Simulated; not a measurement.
## HfNb₃F and its competing phases

Level of theory: DFT PBE, scalar-relativistic, plane waves, PAW. All cells share a 420 eV cutoff and Γ-centred k meshes spaced at most about 0.3 Å⁻¹ (about 0.25 or finer for metals, 2π included). No spin polarisation.

Formation energies are uncorrected and refer to the elements' standard structures at the same level (F₂ as a molecule).

Temperature and zero-point effects are left out. Spin–orbit coupling, which can matter for Hf, is left out. A magnetic state wasn't ruled out in cells without spin, among them HfNb3F Pm-3m.


The candidate was reached from: SmBRh3 type (Pm-3m).

```
Hf Nb F
1.0
     4.41227    0.00000    0.00000
     0.00000    4.41227    0.00000
     0.00000    0.00000    4.41227
Hf Nb F
1 3 1
Direct
  0.00000 0.00000 0.00000
  0.00000 0.50000 0.50000
  0.50000 0.00000 0.50000
  0.50000 0.50000 0.00000
  0.50000 0.50000 0.50000
```

Q: Into what would it decompose?

A: Its formation energy is -0.087 eV/atom. The lowest competing mixture at this composition is this:

```json
{"phase": "Hf", "space group": "-", "source": "element", "share of atoms": "0.1500", "ΔE_f (eV/atom)": "-0.0012"}
{"phase": "Nb", "space group": "-", "source": "element", "share of atoms": "0.6000", "ΔE_f (eV/atom)": "0.000"}
{"phase": "HfF4", "space group": "C2/c (No. 15)", "source": "Materials Project", "share of atoms": "0.2500", "ΔE_f (eV/atom)": "-3.710"}
```

The lowest database cell of Hf (-0.0012) lies slightly below the reference, hence the non-zero entry.

The mixture lies at -0.928 eV/atom, and the candidate lies at least 0.84 eV/atom above it. The candidate matches no cell in the subsets of the Crystallography Open Database and the Materials Project at hand. The margin is far too high for a likely synthesis. It has the antiperovskite type.
